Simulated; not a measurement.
Input file for the program:

Input:
```yaml
crystal:
  lattice:
    - [3.7769691533, 0.0, 0.0]
    - [0.0, 3.7769691533, 0.0]
    - [0.0, 0.0, 6.8210473992]
  atoms:
    - { symbol: Y, position: [0.0, 0.5, 0.2269458642] }
    - { symbol: Y, position: [0.5, 0.0, 0.7730541358] }
    - { symbol: S, position: [0.0, 0.5, 0.6457127813] }
    - { symbol: S, position: [0.5, 0.0, 0.3542872187] }
    - { symbol: F, position: [0.0, 0.0, 0.0] }
    - { symbol: F, position: [0.5, 0.5, 0.0] }
kpoints:
  mp_grid: { grid: [7, 7, 4] }
hamiltonian:
  xc: r2scan
  pseudopotentials: { kind: paw }
scf:
  occupations: { method: gaussian, width: 0.01 }
relax:
  f_tol: 0.01
  max_steps: 60
  cell: { stress_tol: 0.015 }
output: { eigenvalues: true }
```

Output (shortened):

```
Pseudopotential: Y, paw, valence charge 11
Pseudopotential: S, paw, valence charge 6
Pseudopotential: F, paw, valence charge 7
Functional definition: r2SCAN
Crystal: 6 atoms, lattice volume = 97.306 Å³
Basis set: ecut = 500 eV, 2449 PW (Γ), exchange–correlation on 120×120×200 points (64 copies of the dense FFT grid, shifted against one another)
Bands: 30, of which v1, the nominal top of the filled ones, is band 24 counted from 1 (23 counted from 0)
Symmetry: 16 space group operations
Space group: P4/nmm (ITA 129), of the structure as read, at distance tolerance 4.6e-5 Å
k-points: 30 of 196
SCF iter   1: F=—  HF=-11164.824405 eV  |F-HF|=—  |Δ(HF+E_count)|=         —  Δρ=8.67e-3  dr2=7.59e-2  dr2_τ=9.77e-2  ethr=1.77e-3  ⟨swp⟩=6.1  Hψ=3950  notcnv=0
preconditioner: auto → Resta (q_TF=auto, 2.425 Å⁻¹)
SCF iter   2: F=—  HF=-11164.931995 eV  |F-HF|=—  |Δ(HF+E_count)|=   1.08e-1  Δρ=4.20e-3  dr2=1.35e-2  dr2_τ=1.24e-3  ethr=1.58e-4  ⟨swp⟩=2.9  Hψ=1982  notcnv=0  defer=51
SCF iter   3: F=—  HF=-11164.930293 eV  |F-HF|=—  |Δ(HF+E_count)|=   1.70e-3  Δρ=1.33e-3  dr2=1.36e-3  dr2_τ=1.70e-4  ethr=2.81e-5  ⟨swp⟩=4.0  Hψ=1814  notcnv=0  defer=51
SCF iter   4: F=—  HF=-11164.930283 eV  |F-HF|=—  |Δ(HF+E_count)|=   9.97e-6  Δρ=3.72e-4  dr2=7.94e-5  dr2_τ=1.21e-5  ethr=2.84e-6  ⟨swp⟩=2.0  Hψ=1351  notcnv=0  defer=51
SCF iter   5: F=—  HF=-11164.930302 eV  |F-HF|=—  |Δ(HF+E_count)|=   1.97e-5  Δρ=6.91e-5  dr2=4.04e-6  dr2_τ=5.74e-7  ethr=1.65e-7  ⟨swp⟩=2.9  Hψ=1702  notcnv=0  defer=51
SCF iter   6: F=—  HF=-11164.930304 eV  |F-HF|=—  |Δ(HF+E_count)|=   1.51e-6  Δρ=1.88e-5  dr2=3.40e-7  dr2_τ=3.96e-8  ethr=8.42e-9  ⟨swp⟩=2.7  Hψ=1501  notcnv=0  defer=51
SCF iter   7: F=-11164.930304 eV  HF=-11164.930304 eV  |F-HF|=2.02e-9  |Δ(HF+E_count)|=   2.53e-8  Δρ=3.61e-6  dr2=1.21e-8  dr2_τ=1.40e-9  ethr=2.08e-10  ⟨swp⟩=9.1  Hψ=3834  notcnv=0
SCF 1 converged in 7 iterations: F = -11164.930304 eV  dr2 = 1.21e-8
relax step   1: F+E_penalty+E_count = -11164.93030385 eV  Δ(F+E_penalty+E_count) = +0.000e0 eV  max|allowed force component| = 1.746e-3 eV/Å  Δτ_max = 0.0000 Å  P = -0.003 GPa  Ω = 97.306 Å³  (7 SCF iters, dr2 threshold 1.00e-7 eV, accepted)
Crystal: 6 atoms, lattice volume = 97.306 Å³
iter 1 solved again at ethr=2.51e-8 eV; its pass at ethr=3.10e-3 eV (dr2=1.20e-5 eV) is discarded
SCF iter   1: F=—  HF=-11164.930303 eV  |F-HF|=—  |Δ(HF+E_count)|=         —  Δρ=3.71e-6  dr2=1.28e-8  dr2_τ=1.40e-9  ethr=2.51e-8  ⟨swp⟩=3.5  Hψ=6534  notcnv=0
preconditioner: auto → Resta (q_TF=auto, 2.425 Å⁻¹)
SCF iter   2: F=—  HF=-11164.930304 eV  |F-HF|=—  |Δ(HF+E_count)|=   4.17e-7  Δρ=2.05e-6  dr2=4.49e-9  dr2_τ=2.60e-10  ethr=2.66e-11  ⟨swp⟩=2.0  Hψ=1618  notcnv=0
SCF iter   3: F=—  HF=-11164.930304 eV  |F-HF|=—  |Δ(HF+E_count)|=   1.70e-9  Δρ=7.21e-7  dr2=4.77e-10  dr2_τ=5.38e-11  ethr=9.36e-12  ⟨swp⟩=3.0  Hψ=1591  notcnv=0
SCF iter   4: F=—  HF=-11164.930304 eV  |F-HF|=—  |Δ(HF+E_count)|=  5.46e-12  Δρ=1.98e-7  dr2=3.20e-11  dr2_τ=5.56e-12  ethr=1.00e-12  ⟨swp⟩=2.0  Hψ=1271  notcnv=0
SCF iter   5: F=-11164.930304 eV  HF=-11164.930304 eV  |F-HF|=7.28e-12  |Δ(HF+E_count)|=    0.00e0  Δρ=7.21e-8  dr2=3.30e-12  dr2_τ=4.07e-13  ethr=1.00e-12  ⟨swp⟩=5.4  Hψ=3660  notcnv=0
SCF 2 converged in 5 iterations: F = -11164.930304 eV  dr2 = 3.30e-12
relax step   2: F+E_penalty+E_count = -11164.93030385 eV  Δ(F+E_penalty+E_count) = -1.852e-9 eV  max|allowed force component| = 1.752e-3 eV/Å  Δτ_max = 0.0000 Å  P = -0.003 GPa  Ω = 97.306 Å³  stress off target by 1.10e-2 GPa  SCF on the basis re-selected at …
basis re-selected at this cell: Δ(F+E_penalty+E_count) = -1.852e-9 eV, ΔP = +0.000 GPa vs the last step
the relaxation is at rest under the 16 symmetry operations that the run kept from its start: a minimum is not shown …
SCF converged after 5 iterations
Stability not checked: this state was not tested for a lower state beside it, because too few of the mixer's solves of this state at the end of the SCF gave a …
Free energy (F): -11164.930304 eV
Harris-Foulkes:  -11164.930304 eV  (|F-HF|=7.28e-12)
Internal energy: -11164.930304 eV  (E = F + TS)
E sigma→0 (E₀):  -11164.930304 eV
Fermi energy:    10.265640 eV
--- Per-component energies (eV) ---
  E_band       = -234.907618
  E_kinetic    = 1243.336500
  E_local      = -2555.897389  (includes V_loc(G=0)·N_el)
  E_nonlocal   = 299.784361
  E_hartree    = 924.249124
  E_xc         = -684.304463
  E_vxc        = -872.696103  (∫ρ·V_xc dr)
  E_paw        = -7307.854237  (= ΣΔE_a)
  E_vpaw       = -247.376822  (= ΣTr[D̂ρ^β])
  E_aug_tail   = 0.002041  (compensation charges beyond the density's cutoff)
  E_vtau       = 49.441625  (kinetic-family band-sum trace: ∫τ·v_τ [+ j·A + Jᵃ·Aᵃ] dr)
  E_ewald      = -3083.656017
  E_core_change = -0.590223  (= ΣΔE_core)
  E_smearing   =  0.000000  (= −TS)
  E_closure    =  0.000000  (closes the sum)
  Σ components = -11164.930304   (vs F -11164.930304, Δ=0.00e0)
  [band-id]    e_kinetic+e_local+e_nonlocal+2·e_hartree+e_vxc+e_vpaw+e_augmentation_tail+e_vtau = -234.907540   (vs E_band -234.907618, Δ=7.84e-5)
--- Forces (eV/Å), atoms counted from 1 ---
  atom   1  Y      0.00000000     0.00000000     0.00146857
  atom   2  Y      0.00000000     0.00000000    -0.00146857
  atom   3  S      0.00000000     0.00000000    -0.00175185
  atom   4  S      0.00000000     0.00000000     0.00175185
  atom   5  F      0.00000000     0.00000000     0.00000000
  atom   6  F      0.00000000     0.00000000     0.00000000
  max |Σ_I F_I| component: 2.17e-19 eV/Å
--- Stress (GPa, compression-positive) ---
        0.000910       0.000000       0.000000
        0.000000       0.000910       0.000000
        0.000000       0.000000      -0.010989
  P = ⅓ Tr σ = -0.0031 GPa (-0.031 kbar)
--- Band table (eV; the first three rows and the last of 30) ---
  k-point 0: bands = ["-33.9851", "-33.9675", "-16.5672", "-15.6058", "-13.2450", "-13.2316", "-13.2316", "-13.1842", "-13.1842", "-12.8679", "-3.1293", "-2.1914", "2.7917", "2.7917", "3.2454", "3.3768", "4.5709", "4.5709", "6.4117", "7.7025", "7.7025", …
  k-point 1: bands = ["-33.9842", "-33.9685", "-16.5661", "-15.6059", "-13.2796", "-13.2282", "-13.2282", "-13.1876", "-13.1876", "-12.8317", "-3.1877", "-2.1073", "2.7931", "2.7931", "3.1351", "3.3734", "4.5604", "4.5604", "6.6109", "7.7461", "7.7461", …
  k-point 2: bands = ["-33.9830", "-33.9697", "-16.5650", "-15.6059", "-13.3094", "-13.2240", "-13.2240", "-13.1918", "-13.1918", "-12.8003", "-3.2390", "-2.0295", "2.7945", "2.7945", "3.0287", "3.3700", "4.5500", "4.5500", "6.8603", "7.7915", "7.7915", …
  k-point 29: bands = ["-33.9497", "-33.9491", "-16.2612", "-16.2167", "-13.3844", "-13.3749", "-13.2846", "-13.2795", "-12.9427", "-12.9212", "-2.2392", "-2.1834", "2.3841", "2.4999", "3.5143", "3.5350", "4.6797", "4.7751", "5.8805", "5.8879", "7.8266", …
--- Relaxed structure (1 steps of the walk, 1 accepted, 1 SCFs on fresh bases) ---
  F+E_penalty+E_count = -11164.93030385 eV   max|allowed force component| = 1.752e-3 eV/Å   (the final SCF, on the basis selected at the relaxed cell)
  cell:  # Å, volume = 97.3056 Å³
    - [3.7769691533, 0.0, 0.0]
    - [0.0, 3.7769691533, 0.0]
    - [0.0, 0.0, 6.8210473992]
  atoms:
    - { symbol: Y, position: [0.0, 0.49999999999999994, 0.22694586419999999] }
    - { symbol: Y, position: [0.49999999999999994, 0.0, 0.7730541358] }
    - { symbol: S, position: [0.0, 0.49999999999999994, 0.6457127813] }
    - { symbol: S, position: [0.49999999999999994, 0.0, 0.3542872187] }
    - { symbol: F, position: [0.0, 0.0, 0.0] }
    - { symbol: F, position: [0.49999999999999994, 0.49999999999999994, 0.0] }
```

Cost: roughly 40 core-seconds on shared cores.

The workflow started from a Materials Project entry (that database holds measured and hypothetical structures alike); the Crystallography Open Database copy checked does not list it. COD files the formula under space group No. 194, so this cell is another polymorph or a model. Its standing as an ambient phase is unchecked. Symmetry was held in the r²SCAN relaxation; its stability against distortions is not shown here. The run is not spin-polarised. Spin–orbit coupling is left out wherever it is not named.

Potentials: the later of the program's two PAW sets.

The program is a plane-wave DFT code.
